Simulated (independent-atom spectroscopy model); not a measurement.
## Microprobe k-ratios of DyCo₃

Material: DyCo₃, density 9.712 g/cm³ (from a DFT-relaxed cell). Simulated microprobe data: single-scattering Monte Carlo (8000 tracks, Dirac elastic cross sections, Joy-Luo stopping), k-ratios against notional pure-element standards, absorption on the way out, no fluorescence or Coster-Kronig feeding. H to Be give no line.

Input settings:

```yaml
task: "epma"
elements: ["Dy", "Co"]
counts: [1, 3]
density: 9.712   # g/cm^3
beam_energy: 20.0   # keV
take_off_angle: 40   # deg
```

Beam 20 keV at normal incidence, take-off angle 40°.

```tsv
line	mass share (%)	k-ratio	k / mass fraction	escaping fraction	mean depth (nm)
Dy Lα	47.9	0.438	0.91	0.95	230
Co Kα	52.1	0.554	1.06	0.96	230
```

Run: 0.64 s of CPU time on 1 thread of Intel(R) Xeon(R) Processor @ 2.60GHz (shared host), peak memory 0.87 GiB. The time includes the standards where they had not yet been cached.
